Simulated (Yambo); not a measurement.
Yambo input for KPO2H2 (space group C2/c, No. 15) (a = b = 5.2559 Å, c = 7.2889 Å, α = β = 107.51°, γ = 90.30°), on PBEsol (Quantum ESPRESSO, PseudoDojo norm-conserving, 84 Ry, no spin-orbit coupling) wavefunctions on a 4×4×2 mesh:

```
optics
chi
dipoles
kernel
FFTGvecs= 40 Ry
Chimod= "HARTREE"
NGsBlkXd= 3 Ry
% QpntsRXd
 1 | 1 |
%
% BndsRnXd
 1 | 134 |
%
GrFnTpXd= "R"
% EnRngeXd
 0.0 | 20.0 | eV
%
% DmRngeXd
 0.2 | 0.2 | eV
%
CGrdSpXd= 50
ETStpsXd= 161
% LongDrXd
 1.0 | 0.0 | 0.0 |
%
```

First lines of the file o-*.eps_q1_inv_rpa_dyson:

```
Absorption @ Q(1):   1.00000000     0.00000000     0.00000000    [q->0 direction]
#
# [ X ] Hartree size     :  109
# [GEN] GF Energies     : Perdew, Burke & Ernzerhof SOL(X)+Perdew, Burke & Ernzerhof SOL(C)
# [GEN] Green`s Function     : Retarded
#
# [GEN] Gauge     : Length
# [GEN] [r,Vnl] included     : yes
#
#    E[1] [eV]     Im(eps)     Re(eps)     Im(eps_o)     Re(eps_o)
#
     0.000000     0.20041E-09     2.269139     -0.73679E-18     2.648544
     0.125000     0.568508E-3     2.269317     0.856705E-3     2.648811
     0.250000     0.001139     2.269849     0.001716     2.649613
     0.375000     0.001712     2.270737     0.002580     2.650951
     0.500000     0.002289     2.271984     0.003451     2.652831
     0.625000     0.002873     2.273593     0.004333     2.655257
     0.750000     0.003465     2.275569     0.005227     2.658236
     0.875000     0.004066     2.277916     0.006136     2.661777
     1.000000     0.004678     2.280641     0.007064     2.665891
     1.125000     0.005304     2.283752     0.008013     2.670589
     1.250000     0.005945     2.287258     0.008987     2.675886
     1.375000     0.006603     2.291169     0.009990     2.681799
     1.500000     0.007282     2.295495     0.011024     2.688346
     1.625000     0.007982     2.300252     0.012095     2.695548
     1.750000     0.008708     2.305452     0.013207     2.703430
     1.875000     0.009463     2.311113     0.014365     2.712017
     2.000000     0.010249     2.317253     0.015575     2.721341
     2.125000     0.011070     2.323893     0.016842     2.731435
     2.250000     0.011932     2.331056     0.018175     2.742338
     2.375000     0.012839     2.338769     0.019581     2.754091
     2.500000     0.013796     2.347061     0.021070     2.766743
     2.625000     0.014810     2.355965     0.022651     2.780348
     2.750000     0.015888     2.365517     0.024338     2.794966
     2.875000     0.017039     2.375761     0.026144     2.810667
     3.000000     0.018273     2.386744     0.028085     2.827529
     3.125000     0.019602     2.398521     0.030182     2.845639
     3.250000     0.021040     2.411152     0.032458     2.865102
     3.375000     0.022605     2.424711     0.034941     2.886033
     3.500000     0.024316     2.439280     0.037666     2.908569
     3.625000     0.026201     2.454956     0.040674     2.932868
     3.750000     0.028292     2.471853     0.044019     2.959118
     3.875000     0.030630     2.490106     0.047768     2.987539
     4.000000     0.033268     2.509877     0.052008     3.018398
```
(The file goes on to the top of the energy range.) Convergence of the RPA response with its 4×4×2 mesh was not tested.

Geometry of the Materials Project entry, not relaxed at this level.

The structure is a Materials Project entry; no match was found in the copy of COD used, and its stability was not checked.
